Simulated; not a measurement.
As (A7 type, space group R-3m)

```
CELL_PARAMETERS angstrom
      1.89202     1.09236     3.36884
     -1.89202     1.09236     3.36884
      0.00000    -2.18472     3.36884
ATOMIC_POSITIONS crystal
  As 0.23031 0.23031 0.23031
  As 0.76969 0.76969 0.76969
```

In this cell atom 2 (As, nearest neighbour As at 2.535 Å; its periodic images, 3.78 Å or more away, move with it) is moved by u·(0.707, 0.707, 0.000) + v·(0.000, 0.000, 1.000); the rest is frozen.

Level of theory: PBE-D3(BJ) (plane waves to 420 eV, PAW, scalar-relativistic). k mesh 9×9×9 (Γ-centred), Fermi-Dirac smearing 0.05 eV. Energies are smeared free energies. Points where atoms come too close for the PAW data are left out (x in tables, blank in figures). With partly filled bands, energies and forces of such displacements shift with the k mesh and the smearing. As was relaxed with its symmetry unable to fall. The PAW data are the program's earlier set. The last digit holds for this mesh only.

Changes of ΔE (meV/cell) from the point u = 0.000 Å, v = 0.000 Å when one coordinate moves alone (two changes are said to add if the coupling is within 5 % of the smaller one, nearly so within 20 %):

| point | change |
|---|---|
| u = 0.000 Å, v = -0.630 Å | 89.2 |
| u = 0.000 Å, v = -0.420 Å | 242.1 |
| u = 0.000 Å, v = -0.210 Å | 129.9 |
| u = -0.630 Å, v = 0.000 Å | 1270.3 |
| u = -0.420 Å, v = 0.000 Å | 453.2 |
| u = -0.210 Å, v = 0.000 Å | 95.7 |
| u = 0.210 Å, v = 0.000 Å | 73.4 |
| u = 0.420 Å, v = 0.000 Å | 311.1 |
| u = 0.630 Å, v = 0.000 Å | 755.9 |
| u = 0.000 Å, v = 0.210 Å | 187.4 |
| u = 0.000 Å, v = 0.420 Å | 752.5 |
| u = 0.000 Å, v = 0.630 Å | 1507.1 |

Question: What is the change at u = -0.420 Å, v = -0.630 Å, where both move, and how far is it from the sum?

Answer: The sum of the single changes is 453.2 + (89.2) = 542.4; the calculation gives 186.4, so the coupling contributes -356.0 (over 20 % of the smaller single change, not additive).

Question: Do the two effects add at u = 0.630 Å, v = -0.630 Å? Give the computed change.

Answer: The sum of the single changes is 755.9 + (89.2) = 845.1; the calculation gives 789.6, so the coupling contributes -55.5 (over 20 % of the smaller single change, not additive).

Question: What is the change at u = 0.210 Å, v = 0.210 Å, where both move, and how far is it from the sum?

Answer: The sum of the single changes is 73.4 + (187.4) = 260.8; the calculation gives 341.3, so the coupling contributes 80.5 (over 20 % of the smaller single change, not additive).

(A displaced cell: forces are minus the slopes of the energy, force constants its curvatures, and phonons follow from these.)
